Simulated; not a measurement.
Consider the following.

FeS2 (pyrite type, space group Pa-3)

```
FeS2
1.0
    5.40399     0.00000     0.00000
    0.00000     5.40399     0.00000
    0.00000     0.00000     5.40399
Fe S
4 8
Direct
  0.00000   0.00000   0.00000
  0.50000   0.50000   0.00000
  0.00000   0.50000   0.50000
  0.50000   0.00000   0.50000
  0.38502   0.38502   0.38502
  0.88502   0.11498   0.61498
  0.61498   0.88502   0.11498
  0.11498   0.61498   0.88502
  0.61498   0.61498   0.61498
  0.11498   0.88502   0.38502
  0.38502   0.11498   0.88502
  0.88502   0.38502   0.11498
```

Equation-of-state scan: isotropic scaling of the cell above, V₀ being its volume. The atoms relax within the cell's symmetry.

All values below come from r2SCAN (plane waves to 500 eV, PAW, scalar-relativistic). k mesh 5×5×5 (Γ-centred), Fermi-Dirac smearing 0.05 eV. The energy includes the smearing's −TS. Compression counts positive. FeS2 is run without spin polarisation. FeS2 was relaxed with its symmetry unable to fall. The PAW data are the program's earlier set. The zero of ΔE is the relaxed starting cell.

The scan covers V/V₀ from 0.840 to 1.160 in 9 points.

**Question.** What pressure does the cell carry at V/V₀ = 0.840?

**Answer.** 41.2 GPa.

**Question.** What is ΔE at V/V₀ = 0.840?

**Answer.** 228.9 meV/atom.

**Question.** What is ΔE at V/V₀ = 1.160?

**Answer.** 121.5 meV/atom.

(Under strain, the slope of the energy per volume gives the stress and its curvature an elastic modulus.)
